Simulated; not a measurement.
An input:

Input:
```yaml
crystal:
  lattice:
    - [3.8721810634, 0.0, 0.0]
    - [0.0, 3.8721810634, 0.0]
    - [0.0, 0.0, 3.8721810634]
  atoms:
    - { symbol: O, position: [0.5, 0.5, 0.0] }
    - { symbol: O, position: [0.0, 0.5, 0.5] }
    - { symbol: O, position: [0.5, 0.0, 0.5] }
    - { symbol: Ti, position: [0.5, 0.5, 0.5] }
    - { symbol: La, position: [0.0, 0.0, 0.0] }
kpoints:
  mp_grid: { grid: [11, 11, 11] }
  band_path:
    path:
      - [[0.0, 0.0, 0.0], [0.0, 0.5, 0.0], [0.5, 0.5, 0.0], [0.0, 0.0, 0.0], [0.5, 0.5, 0.5], [0.0, 0.5, 0.0]]  # Γ-X-M-Γ-R-X
      - [[0.5, 0.5, 0.5], [0.5, 0.5, 0.0]]  # R-M
    npoints: 18
basis: { xc_grid: 2 }
hamiltonian:
  xc: lda
  pseudopotentials: { kind: paw }
scf:
  n_extra_bands: 10
  convergence: { dr2_threshold: 0.0000000001 }
  occupations: { method: gaussian, width: 0.05 }
checkpoint: { write: metal.run }
output:
  forces: true
  stress: true
  eigenvalues: true
  cutoff_correction: 700 eV
  dos:
    e_range: [-15.0, 12.0]
    de: 0.05
    nscf_kmesh: { grid: [16, 16, 16] }
    projected: { site_lists: { cell: [La, O, Ti] } }
```

**Question.** How many symmetry operations and irreducible k-points will the run report?

**Answer.** 48 operations, 56 of 1331 k-points.

**Question.** With a cutoff of 420 eV, how many plane waves at Γ?

**Answer.** 1141.

It took about 26 core-seconds (a rough figure) on shared server cores.

Space group Pm-3m (cubic perovskite). The workflow started from an entry of the Crystallography Open Database (COD), which files this formula under 2 space groups. Its standing as an ambient phase is unchecked. Symmetry was held in the LDA relaxation; of distortions, only those at the zone centre were tested. No spin polarisation was allowed. Without spin polarisation and U, an open-shell compound can come out a false metal. Spin–orbit coupling is left out wherever it is not named.

Potentials: the later of the program's two PAW sets.

The program is a plane-wave DFT code.
